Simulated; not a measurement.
Problem. CoC (rock salt, space group No. 225) is relaxed with DFT-PBEsol with PAW potentials. What lattice parameters of the conventional cell result?

Solution. a = 3.959 Å.

Problem. Is it a metal or does it have a gap at this level?

Solution. No gap at this level.

Space group Fm-3m (rock salt). The start of the workflow was typed in or built on a structure type; neither database checked (COD, Materials Project) lists it. Whether it is the stable phase at ambient conditions was not checked. The cell was relaxed with PBEsol under the symmetry of its start; its stability against distortions is not shown here. The workflow began spin-polarised and lost its moments. The cell computed holds one magnetic atom, so no antiferromagnetic order was within reach. Its formation energy is positive at this level, so the cell may be metastable or incomplete.

Potentials: the earlier of the program's two PAW sets. The files were generated under PBE; for other functionals the program regenerates the frozen cores, and for LDA and PBEsol the local potential too.
